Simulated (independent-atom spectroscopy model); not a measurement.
## X-ray reflectivity of In₂O₃ / LiNbO₃ / Ag / Al₂O₃

Model calculation of the specular X-ray reflectivity by Parratt recursion with Névot-Croce roughness and Henke factors; no beam divergence or background; θ is the grazing angle of incidence, not 2θ. Photon energy 8047.8 eV; layers from the top.

| layer | density (g/cm³) | thickness (nm) | roughness of its top (nm) |
| --- | --- | --- | --- |
| In₂O₃ | 7.05 | 55.9 | 0.22 |
| LiNbO₃ | 4.01 | 3.56 | 0.9 |
| Ag | 9.68 | 20.4 | 0.53 |
| Al₂O₃ | 3.95 | substrate | 0.21 |

| θ (°) | log₁₀ R |
| --- | --- |
| 0.06 | -0.01 |
| 0.07 | -0.01 |
| 0.08 | -0.02 |
| 0.09 | -0.02 |
| 0.1 | -0.02 |
| 0.11 | -0.02 |
| 0.12 | -0.02 |
| 0.13 | -0.03 |
| 0.14 | -0.03 |
| 0.15 | -0.03 |
| 0.16 | -0.03 |
| 0.17 | -0.04 |
| 0.18 | -0.04 |
| 0.19 | -0.04 |
| 0.2 | -0.05 |
| 0.21 | -0.05 |
| 0.22 | -0.05 |
| 0.23 | -0.06 |
| 0.24 | -0.06 |
| 0.25 | -0.07 |
| 0.26 | -0.07 |
| 0.27 | -0.08 |
| 0.28 | -0.09 |
| 0.29 | -0.09 |
| 0.3 | -0.10 |
| 0.31 | -0.12 |
| 0.32 | -0.13 |
| 0.33 | -0.15 |
| 0.34 | -0.18 |
| 0.35 | -0.23 |
| 0.36 | -0.32 |
| 0.37 | -0.45 |
| 0.38 | -0.59 |
| 0.39 | -0.64 |
| 0.4 | -0.87 |
| 0.41 | -0.96 |
| 0.42 | -0.80 |
| 0.43 | -1.00 |
| 0.44 | -1.47 |
| 0.45 | -1.16 |

The reflectivity stays below one half from 0.36° on. Away from its ends the grid shows 2 minima deeper than 0.02 in log₁₀ R, and log₁₀ R is -1.2 at 0.45°.
